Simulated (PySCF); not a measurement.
Data sheet of NTi (SMILES [N]#[Ti], multiplicity 2)

```tsv
quantity	value	level	conditions
dipole moment	3.42 D	B3LYP/def2-TZVPD, PySCF	[1]
dipole moment	3.57 D	PBE/def2-TZVPD, PySCF	[1]
dipole moment	4.12 D	r2SCAN/def2-TZVPD, PySCF	[2]
dipole moment	3.47 D	ωB97X/def2-TZVPD, PySCF	[2]
mean static polarisability	87.2 bohr³	B3LYP/def2-TZVPD, PySCF	[1]
mean static polarisability	89.0 bohr³	r2SCAN/def2-TZVPD, PySCF	[2]
mean static polarisability	106 bohr³	ωB97X/def2-TZVPD, PySCF	[2]
```

[1] gas phase, geometry PBE0-D3(BJ)/def2-TZVPD. [2] gas phase, geometry B3LYP-D3(BJ)/def2-TZVPD.

The PBE and r2SCAN rows come from symmetry-broken solutions, whose electron density isn't axially symmetric about the bond; the B3LYP and ωB97X solutions keep the axial symmetry. Differences between these rows therefore reflect the electronic solution as well as the functional.
